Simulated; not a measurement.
AlNi (CsCl type, Pm-3m) at seven volumes, DFT-LDA with PAW potentials, scaled uniformly. One row is withheld.

| V (Å³/atom) | P (GPa) |
|---|---|
| 10.337 | 21.49 |
| 10.678 | 13.14 |
| 11.019 | ? |
| 11.360 | 0.00 |
| 11.701 | -5.15 |
| 12.041 | -9.54 |
| 12.382 | -13.27 |

Question: Fit the shown pressures and predict the withheld one.

Answer: P = (3/2)B₀(x^(7/2) − x^(5/2))[1 + (3/4)(B′ − 4)(x − 1)] with x = (V₀/V)^(2/3). Least squares on the six rows gives V₀ = 11.360 Å³/atom, B₀ = 186 GPa, B′ = 4.33. At V = 11.019, x = 1.0205 and P = 6.06 GPa. The run itself gave 6.04 GPa.

Symmetry was held in the LDA relaxation; of distortions, only those at the zone centre were tested. No spin polarisation was allowed.

Potentials: the earlier of the program's two PAW sets. The files were generated under PBE; for other functionals the program regenerates the frozen cores, and for LDA and PBEsol the local potential too.
